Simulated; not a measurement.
Bi2S3 in space group Pnma (No. 62; Pearson symbol oP20) under volume change, the unnamed program at the r²SCAN+D4 level (PAW), shape and atoms relaxed at each volume.

```tsv
V (Å³/atom)	E − E(relaxed) (meV/atom)	P (GPa)	gap on the k-mesh (eV)
23.001	27.1	4.41	1.40
23.760	10.8	2.53	1.47
24.518	___	___	___
25.276	0.0	0.00	1.68
26.034	___	___	___
26.793	7.2	-1.38	1.73
27.551	14.7	-1.78	1.74
```

**Question.** What belongs in the gaps?

**Answer.** 
- 26.034, E − E(relaxed) (meV/atom): 2.0
- 26.034, P (GPa): -0.80
- 26.034, gap on the k-mesh (eV): 1.72
- 24.518, E − E(relaxed) (meV/atom): 2.5
- 24.518, P (GPa): 1.09
- 24.518, gap on the k-mesh (eV): 1.57

**Question.** What does a third-order Birch–Murnaghan fit give for V₀, B₀ and B′?

**Answer.** V₀ = 25.28 Å³/atom, B₀ = 31.1 GPa, B′ = 9.0.

The cell was relaxed with r²SCAN+D4 under the symmetry of its start. Scalar-relativistic: spin–orbit coupling is off unless named, which matters more the heavier the elements.

Potentials: the later of the program's two PAW sets.
